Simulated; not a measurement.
**Sb: stiffness from a series of strains**

```
CELL_PARAMETERS angstrom
3.36900 0.00000 0.00000
-1.68450 2.91764 0.00000
0.00000 0.00000 5.33000
ATOMIC_POSITIONS crystal
Sb 0.33333 0.66667 0.25000
Sb 0.66667 0.33333 0.75000
```

Atoms are numbered in the order listed.

The cell is COD entry 1539203, as deposited and not checked against the literature; nothing was relaxed.

No spin–orbit coupling, which matters for the heavy atoms here.

These are results of DFT, LDA, all-electron LAPW, scalar-relativistic, not measurements.

Numerical set-up: a Γ-centred 12×12×7 k mesh, Fermi–Dirac smearing of 0.03 eV, basis error target 0.5 meV/atom, no spin polarisation.

The strain is applied along the Cartesian axes of the cell as listed (the other components stay zero). Fractional coordinates are held (clamped ions).

σ is the change of stress from the unstrained cell, whose pressure is -1.34 GPa (positive in compression); in σ tension is positive, so slopes are stress–strain coefficients at that pressure. In a metal the k mesh adds noise.

Only quantities that a quadratic follows smoothly over the whole series are listed; rougher ones are left out.

| εzz | σzz (GPa) | σxx (GPa) |
| --- | --- | --- |
| -0.0200 | -2.17 | -1.01 |
| 0.0000 | 0.00 | 0.00 |
| 0.0100 | 0.61 | 0.66 |
| 0.0200 | 0.91 | 1.41 |

(1) Fit the series and read off the stiffness at zero strain.

(2) One run, at εzz = -0.0100, is withheld. Predict its row.

Answers

(1) Least-squares fits y = p0 + p1 x + p2 x² to the rows give σzz (GPa): p1 = 77, p2 = -1600; σxx (GPa): p1 = 60.5, p2 = 500. So C33 = 77 GPa and C13 = 61 GPa, for these axes.

(2) The fits give -0.93, -0.55; the run gave -0.97, -0.53.

Cost: 5 timed runs behind this (inputs of 2 atoms) needed 15 to 25 s of wall time each (median 16 s), on one thread of Arm Neoverse V2. Launch command: `dft run input.yaml --threads 1 --pin off --max-ram 3072MiB --backend cpu --events-out ev --progress --plain --runs-dir out`. The hosts were shared, and the program was a development build.
